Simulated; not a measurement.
HfO2:
```
CELL_PARAMETERS angstrom
      3.57679     0.00000     0.00000
      0.00000     3.57679     0.00000
      0.00000     0.00000     5.20265
ATOMIC_POSITIONS crystal
  Hf 0.00000 0.00000 0.00000
  Hf 0.50000 0.50000 0.50000
  O  0.00000 0.50000 0.19615
  O  0.00000 0.50000 0.69615
  O  0.50000 0.00000 0.30385
  O  0.50000 0.00000 0.80385
```

Relaxed with r²SCAN.

Question: Give charges and volumes of the independent atoms from Bader basins, r²SCAN in a plane-wave PAW code.

Answer: 

```tsv
atom	Bader charge (e)	Bader volume (Å³)
Hf1	+2.74	9.7
O3	-1.37	11.8
```

Space group P4_2/nmc. This is a known high-temperature phase of the composition, computed here at zero pressure and temperature. The r²SCAN relaxation kept the symmetry of its start; its stability against distortions is not shown here. The run is not spin-polarised. Scalar-relativistic: spin–orbit coupling is off unless named, which matters more the heavier the elements.

Potentials: the later of the program's two PAW sets.
